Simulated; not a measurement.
C (R-3m) was relaxed and computed twice (plane waves, PAW), once with PBE+D3(BJ) and once with PBEsol.

```tsv
	run 1	run 2
cell	a = 2.4588 Å, b = 2.4588 Å, c = 23.6245 Å, α = 90.00°, β = 90.00°, γ = 120.00°	a = 2.4648 Å, b = 2.4648 Å, c = 20.8838 Å, α = 90.00°, β = 90.00°, γ = 120.00°
```

**Question.** Which run used which functional?

**Answer.** Run 1 is PBEsol, run 2 is PBE+D3(BJ).

Not the usual ambient phase: C, R-3m (C on 6c, C on 6c). Weakly bound layers, chains or molecules computed without a dispersion correction, so cells and soft constants are ill determined: C, R-3m (C on 6c, C on 6c) with PBEsol. All cells were relaxed under the symmetry of their starts (and spin orders); stability against distortions was not tested throughout.

Potentials: the later of the program's two PAW sets.

The program is a plane-wave DFT code.
